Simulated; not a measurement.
Starting cell, Na₂S (anti-fluorite):

```xyz
6
Lattice="0.0000 6.5678 6.5678 3.2839 0.0000 3.2839 3.2839 3.2839 0.0000" Properties=species:S:1:pos:R:3 pbc="T T T"
Na     1.6420     1.6420     1.6420
Na     1.6420     4.9259     4.9259
Na     4.9259     4.9259     4.9259
Na     4.9259     8.2098     8.2098
S      0.0000     0.0000     0.0000
S      3.2839     6.5678     3.2839
```

A phonon eigenvector at L = (0.5, 0.0, 0.0) is frozen into this cell: atom i moves by Q times the vector below, so Q is the largest atomic displacement, in Å. The cell is held. (q is in reciprocal vectors of the primitive cell; the cell shown is doubled to hold the pattern.)

```json
[
 {"atom": "Na1", "x": "-0.577", "y": "0.577", "z": "0.577"},
 {"atom": "Na2", "x": "0.577", "y": "-0.577", "z": "-0.577"},
 {"atom": "Na3", "x": "-0.577", "y": "0.577", "z": "0.577"},
 {"atom": "Na4", "x": "0.577", "y": "-0.577", "z": "-0.577"}
]
```

Atoms not listed stay in place.

Method: PBE (plane waves to 420 eV, PAW, scalar-relativistic). k mesh 9×9×9 (Γ-centred), Fermi-Dirac smearing 0.05 eV. Energies are smeared free energies. Compression counts positive. Na2S was relaxed with its symmetry unable to fall. The zero of ΔE is the undisplaced structure.

```csv
Q (Å),ΔE (meV/cell),−dE/dQ from forces (eV/Å),P (GPa)
-0.280,520,3.764,0.91
-0.233,359,3.108,0.63
-0.187,(withheld),2.469,0.40
-0.140,129,1.843,0.23
-0.093,(withheld),1.224,0.10
-0.047,(withheld),0.611,0.03
0.000,0,0.000,0.00
0.047,(withheld),-0.611,0.03
0.093,(withheld),-1.224,0.10
0.140,129,-1.843,0.23
0.187,(withheld),-2.469,0.40
0.233,359,-3.108,0.63
0.280,520,-3.764,0.91
```

### Question
Complete the blanks.

### Answer

- -0.187, ΔE (meV/cell): 229
- -0.093, ΔE (meV/cell): 57
- -0.047, ΔE (meV/cell): 14
- 0.047, ΔE (meV/cell): 14
- 0.093, ΔE (meV/cell): 57
- 0.187, ΔE (meV/cell): 229

(A displaced cell: forces are minus the slopes of the energy, force constants its curvatures, and phonons follow from these.)
